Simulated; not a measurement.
LaLuO₃ (cubic perovskite, Pm-3m) at seven volumes, plane-wave PAW LDA, scaled uniformly. One row is withheld. The k-mesh is 7×7×7. Such an odd mesh can't hold both Γ and the zone-boundary points M and R, so the gaps listed may lie above the true LDA gaps, and their trend may differ too.

```tsv
V (Å³/atom)	P (GPa)	gap on the k-mesh (eV)
13.037	?	?
13.467	11.56	1.16
13.897	5.32	1.27
14.326	0.01	1.37
14.756	-4.51	1.47
15.186	-8.35	1.53
15.616	-11.62	1.53
```

Question: Fit the shown pressures and predict the withheld one.

Answer: P = (3/2)B₀(x^(7/2) − x^(5/2))[1 + (3/4)(B′ − 4)(x − 1)] with x = (V₀/V)^(2/3). Least squares on the six rows gives V₀ = 14.327 Å³/atom, B₀ = 163 GPa, B′ = 4.40. At V = 13.037, x = 1.0649 and P = 18.94 GPa. The run itself gave 18.90 GPa.

Question: Do the same for the gap.

Answer: A parabola in y = ln(V/V₀) gives E_g = 1.38 + (3.0)y + (-13)y² eV; at y = -0.0944 that is 0.99 eV. The run gave 1.03 eV. The shown gaps rise almost evenly up to 14.756 Å³/atom and then level off, which a parabola follows poorly and carries into the extrapolation. The band edges may move to other bands or k-points there, but the gaps alone don't show it.

The cell is a constructed one: a structure type filled with these elements; neither database checked (COD, Materials Project) lists it. Whether it is the stable phase at ambient conditions was not checked. Symmetry was held in the LDA relaxation. At this level the phase is dynamically unstable (imaginary phonons). Spin–orbit coupling is left out wherever it is not named.

Potentials: the earlier of the program's two PAW sets. The files were generated under PBE; for other functionals the program regenerates the frozen cores, and for LDA and PBEsol the local potential too.
